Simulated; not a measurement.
RbBiF₆:
```cif
data_Bi3F18Rb3
_chemical_formula_sum 'Rb3 Bi3 F18'
_space_group_name_H-M_alt 'R-3 :H'
_space_group_IT_number 148
_space_group_name_Hall '-R 3'
_cell_length_a 7.70764
_cell_length_b 7.70764
_cell_length_c 7.79510
_cell_angle_alpha 90.000
_cell_angle_beta 90.000
_cell_angle_gamma 120.000
loop_
_atom_site_label
_atom_site_type_symbol
_atom_site_symmetry_multiplicity
_atom_site_Wyckoff_symbol
_atom_site_fract_x
_atom_site_fract_y
_atom_site_fract_z
_atom_site_occupancy
Rb1 Rb 3 b 0.00000 0.00000 0.50000 1
Bi1 Bi 3 a 0.00000 0.00000 0.00000 1
F1 F 18 f 0.17553 0.23018 0.15426 1
```
(The calculation used a cell of 8 atoms; values per cell refer to that cell.)

Relaxed at zero pressure with DFT-r²SCAN with PAW potentials.

Problem. The volume is raised by 9 % and shape and atoms relax at that volume. What pressure results, and how do the axes share the change?

Solution. -1.1 GPa; a 2.6 %, b 2.6 %, c 3.6 %; the energy rises by 6 meV/atom.

Problem. The gap sampled on the k-mesh is 3.87 eV before. And after?

Solution. 3.89 eV.

Problem. Give the new structure.

Solution. 
Space group R-3, hexagonal axes (No. 148); a = 7.9078 Å, b = 7.9078 Å, c = 8.0719 Å, α = 90.00°, β = 90.00°, γ = 120.00°

```csv
atom,site,symmetry,x,y,z
Rb,3b,-3.,0.0000,0.0000,0.5000
Bi,3a,-3.,0.0000,0.0000,0.0000
F,18f,1,0.1652,0.2277,0.1485
```

The phase is kept; no other phase was compared at this pressure.

The first step of the workflow began from a Materials Project structure, measured or hypothetical; the Crystallography Open Database files this formula in space group No. 148, but the cells were not matched. Whether it is the stable phase at ambient conditions was not checked. The r²SCAN relaxation kept the symmetry of its start; its stability against distortions is not shown here. Scalar-relativistic: spin–orbit coupling is off unless named, which matters more the heavier the elements.

Potentials: the later of the program's two PAW sets.
